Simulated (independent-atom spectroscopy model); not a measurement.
X-ray reflectivity of TiSi₂ / Ru / BN / SiC

Calculated: specular X-ray reflectivity by Parratt recursion with Névot-Croce roughness and Henke factors; no beam divergence or background; θ is the grazing angle of incidence, not 2θ. Photon energy 10000 eV; layers from the top.

```
layer  density (g/cm³)  thickness (nm)  roughness of its top (nm)
TiSi₂             3.66              11                       0.73
   Ru            11.96             4.2                       0.79
   BN             1.99            5.39                       0.28
  SiC             3.21       substrate                       0.16
```

(θ (°), log₁₀ R): (0.090, -0.01), (0.130, -0.02), (0.170, -0.03), (0.210, -0.06), (0.250, -0.18), (0.290, -0.44), (0.330, -0.71), (0.370, -0.63), (0.410, -0.65), (0.450, -0.81), (0.490, -1.10), (0.530, -1.43), (0.570, -1.59), (0.610, -1.66), (0.650, -1.79), (0.690, -2.03), (0.730, -2.40), (0.770, -2.85), (0.810, -2.97), (0.850, -2.89), (0.890, -2.98), (0.930, -3.32), (0.970, -3.58), (1.010, -3.29), (1.050, -3.10), (1.090, -3.11), (1.130, -3.26), (1.170, -3.44), (1.210, -3.52), (1.250, -3.52), (1.290, -3.54), (1.330, -3.63), (1.370, -3.76), (1.410, -3.90), (1.450, -3.96), (1.490, -3.93), (1.530, -3.91), (1.570, -3.96), (1.610, -4.07), (1.650, -4.18), (1.690, -4.23), (1.730, -4.25), (1.770, -4.32), (1.810, -4.44), (1.850, -4.59), (1.890, -4.71), (1.930, -4.79), (1.970, -4.84), (2.010, -4.87), (2.050, -4.89)

The reflectivity stays below one half from 0.29° on. Away from its ends the grid shows 4 minima deeper than 0.02 in log₁₀ R, and log₁₀ R is -4.9 at 2.05°.
